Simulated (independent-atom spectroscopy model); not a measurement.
# Simulated characterisation of V₅Ge₃

Density 6.894 g/cm³ (from a cell in the Crystallography Open Database); formula mass 472 g/mol; mass fractions V 53.9 %, Ge 46.1 %.

**Photon attenuation.** Calculated by the mixture rule from the Elam, Ravel and Sieber tables (narrow beam).

```
hν (keV)  μ/ρ (cm²/g)  half-value layer (mm)  photo (%)  coherent (%)  incoherent (%)
    3.38        469.2                0.00214       99.3           0.7             0.0
       5        164.1                0.00613       98.5           1.5             0.0
      12        114.9                0.00875       99.0           0.9             0.1
      40        4.194                  0.240       92.5           4.5             3.0
   140.5       0.2255                   4.46       38.9           9.4            51.7
     150       0.2055                   4.89       35.0           9.1            55.9
     200       0.1476                   6.81       20.4           7.4            72.3
     300       0.1079                   9.32        8.4           4.6            87.0
     385      0.09324                   10.8        4.8           3.3            91.9
   661.7      0.07081                   14.2        1.6           1.5            97.0
```

**Photoelectron survey.** Simulated without chemical shifts from Dirac-Slater cross sections, dipole angular factors and TPP-2M paths; analyser transmission is flat. The TPP-2M gap parameter is set to 0, which shortens the paths if the solid is an insulator. At this photon energy non-dipole terms are ignored and TPP-2M is extrapolated. Listed are full shells bound by more than 14 eV, with kinetic energy above 150 eV and area above 1 % of the strongest (a doublet is listed only if both partners pass the cuts on binding and kinetic energy, and then whole if its stronger partner passes 1 %); Auger lines and the 2s levels of N, O and F are left out, and shallow levels are bands in real solids.

Conditions: photon energy 2984.3 eV, 54.7° between source and analyser.

| binding energy (eV) | assignment | relative intensity |
| --- | --- | --- |
| 29.2 | Ge 3d5/2 | 2.8 |
| 29.8 | Ge 3d3/2 | 2.0 |
| 37.2 | V 3p | 9.4 |
| 66.3 | V 3s | 8.6 |
| 120.8 | Ge 3p3/2 | 16.8 |
| 124.9 | Ge 3p1/2 | 8.9 |
| 180.1 | Ge 3s | 12.9 |
| 512.1 | V 2p3/2 | 46.7 |
| 519.8 | V 2p1/2 | 24.4 |
| 626.7 | V 2s | 51.4 |
| 1217.0 | Ge 2p3/2 | 100.0 |
| 1248.1 | Ge 2p1/2 | 52.3 |
| 1414.6 | Ge 2s | 50.2 |

**Electron mean free paths.** Computed with TPP-2M (inelastic) and free-atom Dirac partial waves (elastic, transport); the effective attenuation length for overlayers is L = λ(1 − 0.738 ω) with albedo ω = λ/(λ + λ_tr). The TPP-2M gap parameter is set to 0, which shortens the paths if the solid is an insulator. Both formulas are extrapolated above 2 keV.

TPP-2M valence count per formula unit: 37; free-electron plasmon energy 21.2 eV.

| energy (eV) | inelastic λ (nm) | elastic (nm) | transport (nm) | albedo | attenuation length (nm) |
| --- | --- | --- | --- | --- | --- |
| 164 | 0.584 | 0.296 | 0.762 | 0.434 | 0.397 |
| 200 | 0.643 | 0.317 | 0.845 | 0.432 | 0.438 |
| 208 | 0.656 | 0.323 | 0.874 | 0.429 | 0.449 |
| 500 | 1.13 | 0.504 | 2.03 | 0.357 | 0.831 |
| 700 | 1.43 | 0.606 | 3.03 | 0.321 | 1.09 |
| 2000 | 3.19 | 1.13 | 12.6 | 0.202 | 2.71 |
| 3000 | 4.41 | 1.46 | 22.9 | 0.161 | 3.88 |
| 5000 | 6.70 | 2.07 | 50.3 | 0.118 | 6.12 |

**Core-loss edges.** Calculated core-loss signals from Born partial cross sections, each subshell integrated from its own tabulated edge; fine structure, white lines and giant resonances are missing. Listed are K, p, d and f edges from 35 to 3200 eV; where a pair is split by more than 0.35 of the window only the lower edge is given, and overlap of windows is ignored.

Conditions: 80 keV beam, collection semi-angle 50 mrad, window 100 eV.

| edge (eV) | assignment | relative intensity | cross section (b) |
| --- | --- | --- | --- |
| 37 | V M2,3 | 100.0 | 146000 |
| 121 | Ge M2,3 | 11.8 | 28800 |
| 512 | V L2,3 | 7.7 | 11300 |
| 1217 | Ge L2,3 | 0.65 | 1580 |
